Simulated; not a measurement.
Nb₂NO₂:
```yaml
crystal:
  lattice:
    - [3.11935, 0.00000, 0.00000]
    - [-1.55967, 2.70143, 0.00000]
    - [0.00000, 0.00000, 35.00000]
  atoms:
    - { symbol: O, position: [0.33333, 0.66667, 0.43554] }
    - { symbol: Nb, position: [0.66667, 0.33333, 0.46576] }
    - { symbol: N, position: [0.00000, 0.00000, 0.50000] }
    - { symbol: Nb, position: [0.33333, 0.66667, 0.53424] }
    - { symbol: O, position: [0.66667, 0.33333, 0.56446] }
```
The layer is periodic in x and y and isolated along z.

Relaxed with r²SCAN+D4.

Question: All from the unnamed program at the r²SCAN+D4 level (PAW), unless another level is named. Give the highest zone-centre frequency.

Answer: 74.3 meV.

Question: And the dynamical stability at Γ?

Answer: no clearly imaginary mode.

Question: Next, the Bader charges?

Answer: O -1.23, Nb +2.16, N -1.86 e.

Space group P-3m1 (M2XT2 MXene (fcc sites)-type). The layer was typed in or built on a layer type; whether it exists free-standing was not checked. The cell was relaxed with r²SCAN+D4 under the symmetry of its start. The workflow began spin-polarised and lost its moments.

Potentials: the later of the program's two PAW sets.
